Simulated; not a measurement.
Input:

Input:
```yaml
crystal:
  lattice:
    - [4.402595833, 0.0, 0.0]
    - [0.0, 4.402595833, 0.0]
    - [0.0, 0.0, 4.402595833]
  atoms:
    - { symbol: Cs, position: [0.0, 0.0, 0.0] }
    - { symbol: I, position: [0.5, 0.5, 0.5] }
kpoints:
  mp_grid: { grid: [6, 6, 6] }
basis: { xc_grid: 2 }
hamiltonian:
  xc: lda
  pseudopotentials: { kind: paw }
scf:
  occupations: { method: gaussian, width: 0.01 }
relax:
  f_tol: 0.002
  max_steps: 60
  cell: { stress_tol: 0.004 }
output: { eigenvalues: true }
```

Output (shortened):

```
Pseudopotential: Cs, paw, valence charge 9
Pseudopotential: I, paw, valence charge 17
Functional definition: SPW92
Crystal: 2 atoms, lattice volume = 85.335 Å³
Basis set: ecut = 420 eV, 1743 PW (Γ), exchange–correlation on 60×60×60 points (8 copies of the dense FFT grid, shifted against one another)
Bands: 17, of which v1, the nominal top of the filled ones, is band 13 counted from 1 (12 counted from 0)
Symmetry: 48 space group operations
Space group: Pm-3m (ITA 221), of the structure as read, at distance tolerance 4.4e-5 Å
k-points: 20 of 216
SCF iter   1: F=—  HF=-12863.905464 eV  |F-HF|=—  |Δ(HF+E_count)|=         —  Δρ=3.76e-3  dr2=5.97e-3  ethr=1.77e-3  ⟨swp⟩=7.9  Hψ=2036  notcnv=0
preconditioner: auto → Resta (q_TF=auto, 2.238 Å⁻¹)
SCF iter   2: F=—  HF=-12863.904401 eV  |F-HF|=—  |Δ(HF+E_count)|=   1.06e-3  Δρ=2.04e-3  dr2=1.97e-3  ethr=2.30e-5  ⟨swp⟩=3.0  Hψ=725  notcnv=0
SCF iter   3: F=—  HF=-12863.904405 eV  |F-HF|=—  |Δ(HF+E_count)|=   3.81e-6  Δρ=2.15e-4  dr2=4.09e-5  ethr=7.58e-6  ⟨swp⟩=3.4  Hψ=650  notcnv=0
SCF iter   4: F=—  HF=-12863.904409 eV  |F-HF|=—  |Δ(HF+E_count)|=   4.02e-6  Δρ=1.01e-4  dr2=1.55e-5  ethr=1.57e-7  ⟨swp⟩=2.0  Hψ=602  notcnv=0
SCF iter   5: F=—  HF=-12863.904400 eV  |F-HF|=—  |Δ(HF+E_count)|=   8.77e-6  Δρ=2.35e-5  dr2=7.24e-7  ethr=5.97e-8  ⟨swp⟩=2.0  Hψ=600  notcnv=0
SCF iter   6: F=-12863.904400 eV  HF=-12863.904400 eV  |F-HF|=1.04e-7  |Δ(HF+E_count)|=   1.23e-8  Δρ=7.93e-6  dr2=9.35e-8  ethr=3.85e-10  ⟨swp⟩=7.6  Hψ=1857  notcnv=0
SCF 1 converged in 6 iterations: F = -12863.904400 eV  dr2 = 9.35e-8
relax step   1: F+E_penalty+E_count = -12863.90440037 eV  Δ(F+E_penalty+E_count) = +0.000e0 eV  max|allowed force component| = 0.0 eV/Å  Δτ_max = 0.0000 Å  P = -0.015 GPa  Ω = 85.335 Å³  (6 SCF iters, dr2 threshold 1.00e-7 eV, accepted)
Crystal: 2 atoms, lattice volume = 85.301 Å³
iter 1 solved again at ethr=2.70e-10 eV; its pass at ethr=3.10e-3 eV (dr2=7.03e-8 eV) is discarded
SCF iter   1: F=—  HF=-12863.904406 eV  |F-HF|=—  |Δ(HF+E_count)|=         —  Δρ=8.50e-6  dr2=7.46e-8  ethr=2.70e-10  ⟨swp⟩=3.3  Hψ=2456  notcnv=0
preconditioner: auto → Resta (q_TF=auto, 2.238 Å⁻¹)
SCF iter   2: F=—  HF=-12863.904406 eV  |F-HF|=—  |Δ(HF+E_count)|=   3.52e-8  Δρ=4.30e-6  dr2=2.29e-8  ethr=2.70e-10  ⟨swp⟩=2.0  Hψ=588  notcnv=0
SCF iter   3: F=—  HF=-12863.904406 eV  |F-HF|=—  |Δ(HF+E_count)|=   1.07e-8  Δρ=8.99e-7  dr2=9.60e-10  ethr=8.79e-11  ⟨swp⟩=2.9  Hψ=590  notcnv=0
SCF iter   4: F=-12863.904406 eV  HF=-12863.904406 eV  |F-HF|=4.55e-11  |Δ(HF+E_count)|=  6.18e-11  Δρ=1.81e-7  dr2=5.08e-11  ethr=2.08e-12  ⟨swp⟩=4.8  Hψ=1255  notcnv=0
SCF 2 converged in 4 iterations: F = -12863.904406 eV  dr2 = 5.08e-11
relax step   2: F+E_penalty+E_count = -12863.90440587 eV  Δ(F+E_penalty+E_count) = -5.500e-6 eV  max|allowed force component| = 0.0 eV/Å  Δτ_max = 0.0000 Å  P = -0.008 GPa  Ω = 85.301 Å³  energy of the carried Pulay correction = +3.091e-6 eV  (4 SCF iters, …
Crystal: 2 atoms, lattice volume = 85.264 Å³
iter 1 solved again at ethr=7.93e-10 eV; its pass at ethr=3.10e-3 eV (dr2=2.06e-7 eV) is discarded
SCF iter   1: F=—  HF=-12863.904410 eV  |F-HF|=—  |Δ(HF+E_count)|=         —  Δρ=1.06e-5  dr2=2.76e-7  ethr=7.93e-10  ⟨swp⟩=2.6  Hψ=2326  notcnv=0
preconditioner: auto → Resta (q_TF=auto, 2.238 Å⁻¹)
SCF iter   2: F=—  HF=-12863.904410 eV  |F-HF|=—  |Δ(HF+E_count)|=   9.71e-8  Δρ=4.30e-6  dr2=4.57e-8  ethr=7.93e-10  ⟨swp⟩=2.0  Hψ=415  notcnv=0
SCF iter   3: F=—  HF=-12863.904410 eV  |F-HF|=—  |Δ(HF+E_count)|=   1.88e-8  Δρ=1.30e-6  dr2=2.31e-9  ethr=1.76e-10  ⟨swp⟩=2.2  Hψ=421  notcnv=0
SCF iter   4: F=—  HF=-12863.904410 eV  |F-HF|=—  |Δ(HF+E_count)|=  4.15e-10  Δρ=3.56e-7  dr2=1.46e-10  ethr=1.00e-12  ⟨swp⟩=4.5  Hψ=1561  notcnv=0
SCF iter   5: F=-12863.904410 eV  HF=-12863.904410 eV  |F-HF|=3.64e-12  |Δ(HF+E_count)|=  1.46e-11  Δρ=4.35e-8  dr2=1.51e-12  ethr=1.00e-12  ⟨swp⟩=4.3  Hψ=1087  notcnv=0
SCF 3 converged in 5 iterations: F = -12863.904410 eV  dr2 = 1.51e-12
relax step   3: F+E_penalty+E_count = -12863.90441008 eV  Δ(F+E_penalty+E_count) = -4.218e-6 eV  max|allowed force component| = 0.0 eV/Å  Δτ_max = 0.0000 Å  P =  0.000 GPa  Ω = 85.264 Å³  energy of the carried Pulay correction = +6.398e-6 eV  (5 SCF iters, …
Crystal: 2 atoms, lattice volume = 85.264 Å³
iter 1 solved again at ethr=4.24e-7 eV; its pass at ethr=3.10e-3 eV (dr2=1.10e-4 eV) is discarded
SCF iter   1: F=—  HF=-12863.904410 eV  |F-HF|=—  |Δ(HF+E_count)|=         —  Δρ=6.64e-7  dr2=7.69e-10  ethr=4.24e-7  ⟨swp⟩=3.4  Hψ=2999  notcnv=0
preconditioner: auto → Resta (q_TF=auto, 2.238 Å⁻¹)
SCF iter   2: F=—  HF=-12863.904410 eV  |F-HF|=—  |Δ(HF+E_count)|=   9.12e-8  Δρ=4.30e-7  dr2=3.08e-10  ethr=2.96e-12  ⟨swp⟩=3.9  Hψ=867  notcnv=0
SCF iter   3: F=—  HF=-12863.904410 eV  |F-HF|=—  |Δ(HF+E_count)|=  8.37e-11  Δρ=2.66e-7  dr2=1.21e-10  ethr=1.18e-12  ⟨swp⟩=1.3  Hψ=367  notcnv=0
SCF iter   4: F=—  HF=-12863.904410 eV  |F-HF|=—  |Δ(HF+E_count)|=  2.91e-11  Δρ=1.40e-7  dr2=3.37e-11  ethr=4.65e-13 (applied; sched 1.00e-12)  ⟨swp⟩=2.0  Hψ=409  notcnv=0
SCF iter   5: F=—  HF=-12863.904410 eV  |F-HF|=—  |Δ(HF+E_count)|=  7.28e-12  Δρ=7.65e-8  dr2=1.09e-11  ethr=1.30e-13 (applied; sched 1.00e-12)  ⟨swp⟩=1.8  Hψ=425  notcnv=0
SCF iter   6: F=—  HF=-12863.904410 eV  |F-HF|=—  |Δ(HF+E_count)|=  3.64e-12  Δρ=5.59e-8  dr2=5.69e-12  ethr=4.19e-14 (applied; sched 1.00e-12)  ⟨swp⟩=1.1  Hψ=342  notcnv=0
SCF iter   7: F=—  HF=-12863.904410 eV  |F-HF|=—  |Δ(HF+E_count)|=  3.64e-12  Δρ=2.98e-8  dr2=1.53e-12  ethr=2.19e-14 (applied; sched 1.00e-12)  ⟨swp⟩=1.9  Hψ=398  notcnv=0
SCF iter   8: F=—  HF=-12863.904410 eV  |F-HF|=—  |Δ(HF+E_count)|=  5.46e-12  Δρ=1.87e-8  dr2=6.28e-13  ethr=5.90e-15 (applied; sched 1.00e-12)  ⟨swp⟩=1.4  Hψ=348  notcnv=0
SCF iter   9: F=-12863.904410 eV  HF=-12863.904410 eV  |F-HF|=3.64e-12  |Δ(HF+E_count)|=    0.00e0  Δρ=8.08e-9  dr2=1.13e-13  ethr=1.00e-12  ⟨swp⟩=3.2  Hψ=1287  notcnv=0
SCF 4 converged in 9 iterations: F = -12863.904410 eV  dr2 = 1.13e-13
relax step   4: F+E_penalty+E_count = -12863.90441008 eV  Δ(F+E_penalty+E_count) = -1.819e-12 eV  max|allowed force component| = 0.0 eV/Å  Δτ_max = 0.0000 Å  P =  0.000 GPa  Ω = 85.264 Å³  stress off target by 3.63e-4 GPa  SCF on the basis re-selected at this …
basis re-selected at this cell: Δ(F+E_penalty+E_count) = -1.819e-12 eV, ΔP =  0.000 GPa vs the last step
the relaxation is at rest under the 48 symmetry operations that the run kept from its start: a minimum is not shown …
SCF converged after 9 iterations
Stability not checked: this state was not tested for a lower state beside it, because too few of the mixer's solves of this state at the end of the SCF gave a …
Free energy (F): -12863.904410 eV
Harris-Foulkes:  -12863.904410 eV  (|F-HF|=3.64e-12)
Internal energy: -12863.904410 eV  (E = F + TS)
E sigma→0 (E₀):  -12863.904410 eV
Fermi energy:    6.675217 eV
--- Per-component energies (eV) ---
  E_band       = -414.625410
  E_kinetic    = 333.838332
  E_local      = -2330.372598  (includes V_loc(G=0)·N_el)
  E_nonlocal   = -52.570954
  E_hartree    = 1167.721806
  E_xc         = -301.354732
  E_vxc        = -256.927584  (∫ρ·V_xc dr)
  E_paw        = -9563.527820  (= ΣΔE_a)
  E_vpaw       = -444.036291  (= ΣTr[D̂ρ^β])
  E_aug_tail   = 0.000061  (compensation charges beyond the density's cutoff)
  E_ewald      = -2118.690276
  E_core_change = 1.051771  (= ΣΔE_core)
  E_smearing   =  0.000000  (= −TS)
  E_closure    = 0.000000  (closes the sum)
  Σ components = -12863.904410   (vs F -12863.904410, Δ=0.00e0)
  [band-id]    e_kinetic+e_local+e_nonlocal+2·e_hartree+e_vxc+e_vpaw+e_augmentation_tail = -414.625422   (vs E_band -414.625410, Δ=-1.19e-5)
--- Forces (eV/Å), atoms counted from 1 ---
  atom   1  Cs     0.00000000     0.00000000     0.00000000
  atom   2  I      0.00000000     0.00000000     0.00000000
  max |Σ_I F_I| component: 0.0 eV/Å
--- Stress (GPa, compression-positive) ---
       -0.000363       0.000000       0.000000
        0.000000      -0.000363       0.000000
        0.000000       0.000000      -0.000363
  P = ⅓ Tr σ = -0.0004 GPa (-0.004 kbar)
--- Band table (eV; the first three rows and the last of 20) ---
  k-point 0: bands = ["-38.1727", "-38.1727", "-38.1727", "-38.1707", "-38.1707", "-15.5108", "-6.1674", "-2.1242", "-2.1242", "-2.1242", "4.7159", "4.7159", "4.7159", "8.5774", "8.5774", "8.7133", "12.7376"]
  k-point 1: bands = ["-38.1727", "-38.1727", "-38.1727", "-38.1707", "-38.1706", "-15.5003", "-6.1771", "-2.1759", "-2.0986", "-2.0986", "4.1115", "4.6540", "4.6540", "8.7573", "9.1726", "9.5247", "12.6130"]
  k-point 2: bands = ["-38.1727", "-38.1727", "-38.1727", "-38.1707", "-38.1705", "-15.4791", "-6.2011", "-2.2546", "-2.0463", "-2.0463", "3.2347", "4.5261", "4.5261", "9.2585", "10.5510", "11.0127", "12.0940"]
  k-point 19: bands = ["-38.1728", "-38.1728", "-38.1728", "-38.1702", "-38.1702", "-15.3977", "-5.8018", "-2.4795", "-2.4795", "-2.4795", "3.1374", "3.1374", "3.1374", "12.1485", "12.1485", "12.1485", "13.0835"]
--- Relaxed structure (3 steps of the walk, 3 accepted, 1 SCFs on fresh bases) ---
  F+E_penalty+E_count = -12863.90441008 eV   max|allowed force component| = 0.0 eV/Å   (the final SCF, on the basis selected at the relaxed cell)
  cell:  # Å, volume = 85.2640 Å³
    - [4.401377744506103, 0.0, 0.0]
    - [0.0, 4.401377744506103, 0.0]
    - [0.0, 0.0, 4.401377744506103]
  atoms:
    - { symbol: Cs, position: [0.0, 0.0, 0.0] }
    - { symbol: I, position: [0.5, 0.5, 0.5] }
```

Cost: around 8 core-seconds (rough) on shared cores.

Symmetry was held in the LDA relaxation. Spin–orbit coupling is left out wherever it is not named.

Potentials: the later of the program's two PAW sets.

The program is a plane-wave DFT code.
